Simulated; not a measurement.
Here is the system:

ScAs:
```
CELL_PARAMETERS angstrom
      0.00000     2.74178     2.74178
      2.74178     0.00000     2.74178
      2.74178     2.74178     0.00000
ATOMIC_POSITIONS crystal
  As 0.50000 0.50000 0.50000
  Sc 0.00000 0.00000 0.00000
```

This is the PBE-relaxed structure.

### Question
All from the unnamed program at the PBE level (PAW), unless another level is named. Predict the electronic character.

### Answer
metallic (no gap).

### Question
Next, the formation energy from the elements (no fitted shifts)?

### Answer
-133 kJ/mol-atom.

### Question
Next, the density of states at the Fermi level?

### Answer
0.13 states/eV per atom (mean over ±0.08 eV).

Space group Fm-3m (rock salt). The workflow started from an entry of the Crystallography Open Database (COD). Its standing as an ambient phase is unchecked. The cell was relaxed with PBE under the symmetry of its start; its stability against distortions is not shown here. No spin polarisation was allowed. The references are the lowest solids computed at this level, not always the standard phases. Scalar-relativistic: spin–orbit coupling is off unless named, which matters more the heavier the elements.

Potentials: the later of the program's two PAW sets.
